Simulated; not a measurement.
Given:

Ti2N:
```xyz
6
Lattice="-2.0732 2.0732 4.4371 2.0732 -2.0732 4.4371 2.0732 2.0732 -4.4371" Properties=species:S:1:pos:R:3 pbc="T T T"
Ti     0.0000     0.0000     2.3874
Ti     2.0732     0.0000     0.1688
Ti     2.0732     0.0000     4.2683
Ti     0.0000     0.0000     6.4868
N      0.0000     0.0000     4.4371
N      2.0732     0.0000     2.2186
```

This is the PBE-relaxed structure.

Problem. All from PBE (plane waves, PAW), unless another level is named. Predict the electronic character.

Solution. metallic (no gap).

Problem. Predict the formation energy from the elements (no fitted shifts).

Solution. -1.30 eV/atom.

Problem. And the density of states at the Fermi level?

Solution. 0.42 states/eV per atom (mean over ±0.08 eV).

Space group I4_1/amd (anti-anatase). The workflow started from an entry of the Crystallography Open Database (COD), which files this formula under 2 space groups. Its standing as an ambient phase is unchecked. The cell was relaxed with PBE under the symmetry of its start; its stability against distortions is not shown here. No spin polarisation was allowed. The references are the lowest solids computed at this level, not always the standard phases (solids in place of the gases).

Potentials: the later of the program's two PAW sets.
